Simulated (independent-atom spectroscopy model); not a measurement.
# Angle-resolved photoemission from 0.83 nm TiN on InP

Calculated: angle-resolved photoelectron peak ratio of a uniform film on a substrate, with effective attenuation lengths from TPP-2M inelastic mean free paths (nominal band gaps) corrected for elastic scattering by the single-scattering albedo, Dirac-Hartree-Slater cross sections, magic-angle geometry in the dipole approximation. Angles are from the surface normal. Film TiN (5.14 g/cm³) on InP (4.81 g/cm³), photon energy 5414.7 eV, peaks Ti 1s (film) and In 2p3/2 (substrate).

Attenuation lengths: 0.822 nm for the film peak in the film, 2.53 nm for the substrate peak in the film and 2.98 nm in the substrate.

The ratio is R = R∞·[1 − exp(−d/(L_f cos θ))]/exp(−d/(L_s cos θ)), with L_f and L_s the first two lengths and R∞ = 0.5345 the ratio of the bulk signals, which holds the third.

| emission angle (°) | film/substrate ratio |
| --- | --- |
| 0 | 0.472 |
| 10 | 0.478 |
| 20 | 0.499 |
| 30 | 0.537 |
| 40 | 0.601 |
| 45 | 0.646 |
| 50 | 0.705 |
| 55 | 0.784 |
